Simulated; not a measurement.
The relaxed structure here is a generated cell of WC: the first start was made by placing the elements on the sites of a structure type, and the end was not matched to a known phase here, so it may be hypothetical. Known forms of WC include space group No. 187.

A relaxed structure of WC. Space group P4/nmm (No. 129). Calculation: r2SCAN (plane waves to 500 eV, PAW, scalar-relativistic).

```xyz
4
Lattice="2.9171 0.0000 0.0000 0.0000 2.9171 0.0000 0.0000 0.0000 5.1856" Properties=species:S:1:pos:R:3 pbc="T T T"
W      1.4585     0.0000     4.2172
C      0.0000     0.0000     2.5928
C      1.4585     1.4585     2.5928
W      0.0000     1.4585     0.9684
```

```yaml
volume_per_atom: 11.03 Å³
density: 14.74 g/cm³
band_gap: zero (metallic)
Density of states at the Fermi level: about 0.26 states/eV/atom (0.05 eV Fermi–Dirac broadening, 16×16×9 k-mesh)
shortest_distances: C–C 2.06 Å; C–W 2.18 Å; W–W 2.83 Å
k-mesh: 16×16×9
```

Band energies at high-symmetry points (eV from the Fermi level; labels of this space group; no spin-orbit coupling), from −5 eV up to 1.9 eV:

```csv
point,energies
Γ,-4.35 -2.74 -0.52 1.49
X,-2.49 -2.49 -2.27 -2.27 -0.93 -0.93 -0.45 -0.45
M,-4.37 -4.37 -2.61 -2.61 -1.96 -1.96
Z,-4.85 -1.17 -0.62 -0.62 0.43 1.91
R,-3.06 -3.06 -3.02 -3.02 -1.74 -1.74 1.66 1.66
A,-4.42 -4.42 -0.33 -0.33
```

No spin polarisation in the result.

The run could not lose the symmetry of its start: the end is stationary, and may be a saddle point rather than a minimum.

It was reached from a disturbed copy of a P-6m2 (No. 187) cell (AFLOW prototype AB_hP2_187_d_a (B_h, as in WC)), against which it lies +1.02 eV/atom.
